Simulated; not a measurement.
## Calculated ¹⁴N nuclear quadrupole resonance for H₁₂OsN₅Cl₃O

Cell: a Materials Project structure (computed, not necessarily an observed phase), atoms as given.

```cif
data_H12OsN5Cl3O
_symmetry_space_group_name_H-M 'I4mm'
_symmetry_Int_Tables_number 107
_cell_length_a 7.6292
_cell_length_b 7.6292
_cell_length_c 8.6609
_cell_angle_alpha 90.000
_cell_angle_beta 90.000
_cell_angle_gamma 90.000
loop_
_atom_site_label
_atom_site_type_symbol
_atom_site_symmetry_multiplicity
_atom_site_Wyckoff_symbol
_atom_site_fract_x
_atom_site_fract_y
_atom_site_fract_z
H1 H 8 c 0.2254 0.2254 0.9062
H5 H 16 e 0.3429 0.1872 0.5727
Os Os 2 a 0.0000 0.0000 0.0321
N14 N 2 a 0.0000 0.0000 0.2342
N15 N 8 c 0.3018 0.3018 0.5195
Cl19 Cl 4 b 0.0000 0.5000 0.2304
Cl21 Cl 2 a 0.0000 0.0000 0.7626
O O 2 a 0.0000 0.0000 0.3708
```

One atom of each set is listed; the run and its k-mesh use a cell of 22 atoms with edges of 6.92, 6.92, 6.92 Å.

The numbers come from a DFT calculation (r2SCAN, plane waves and PAW, scalar-relativistic, 500 eV cutoff, Γ-centred 5×5×5 k-points, Fermi–Dirac smearing 0.02 eV).

¹⁴N: I = 1, Q = 20.44 mb (year-2017 value). Static lattice, zero field.

Problem. At which frequencies do the ¹⁴N NQR lines lie?

Solution. For I = 1 the lines are ν± = (3/4)|C_Q|(1 ± η/3) and ν₀ = |C_Q|η/2.

```json
{"site": "N14", "atoms": "1", "V_zz (10²¹ V/m²)": "-1.43", "C_Q (MHz)": "-0.708", "η": "0.00", "line frequencies (MHz)": "0.531"}
{"site": "N15", "atoms": "4", "V_zz (10²¹ V/m²)": "-2.23", "C_Q (MHz)": "-1.10", "η": "0.40", "line frequencies (MHz)": "0.218, 0.719, 0.937"}
```

An axis of threefold or higher order runs through N14, so V_zz lies along it and η is zero.

The largest force is 1.7 eV/Å, so the atoms aren't at the calculated equilibrium and relaxing them would move these values. Without spin–orbit coupling the gradients at and beside Os can be off by some per cent, at some sites by more.

Hardware: 1 thread of Intel Xeon Platinum 8259CL CPU @ 2.50GHz (Skylake/Cascade Lake) (x86_64; 4 cores open to the job, memory cap 2.5 GiB, no GPU), a shared host with a load of 0.3 a core. Wall time 69 s, CPU time 69 s, peak memory 1.3 GiB.
